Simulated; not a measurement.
Data:

BRu:
```cif
data_BRu
_chemical_formula_sum 'Ru1 B1'
_space_group_name_H-M_alt 'P 1'
_space_group_IT_number 1
_cell_length_a 2.67137
_cell_length_b 2.67137
_cell_length_c 2.67137
_cell_angle_alpha 90.000
_cell_angle_beta 90.000
_cell_angle_gamma 90.000
loop_
_space_group_symop_operation_xyz
  'x, y, z'
loop_
_atom_site_label
_atom_site_type_symbol
_atom_site_fract_x
_atom_site_fract_y
_atom_site_fract_z
_atom_site_occupancy
Ru1 Ru 0.00000 0.00000 0.00000 1
B1 B 0.50000 0.50000 0.50000 1
```

This is the PBEsol-relaxed structure.

Question: All from PBEsol in a plane-wave PAW code, unless another level is named. Give the electronic character.

Answer: metallic (no gap).

Question: Next, the density of states at the Fermi level?

Answer: 0.53 states/eV per atom (mean over ±0.08 eV).

Question: Predict the formation energy from the elements (no fitted shifts).

Answer: 0.014 eV/atom.

Question: And the gap with spin–orbit coupling?

Answer: none (metallic).

Space group Pm-3m (CsCl type). The cell is a constructed one: a structure type filled with these elements; neither database checked (COD, Materials Project) lists it. Whether it is the stable phase at ambient conditions was not checked. The PBEsol relaxation kept the symmetry of its start; of distortions, only those at the zone centre were tested. The run is not spin-polarised. The references are the lowest solids computed at this level, not always the standard phases. Scalar-relativistic: spin–orbit coupling is off unless named, which matters more the heavier the elements.

Potentials: the earlier of the program's two PAW sets. The files were generated under PBE; for other functionals the program regenerates the frozen cores, and for LDA and PBEsol the local potential too.
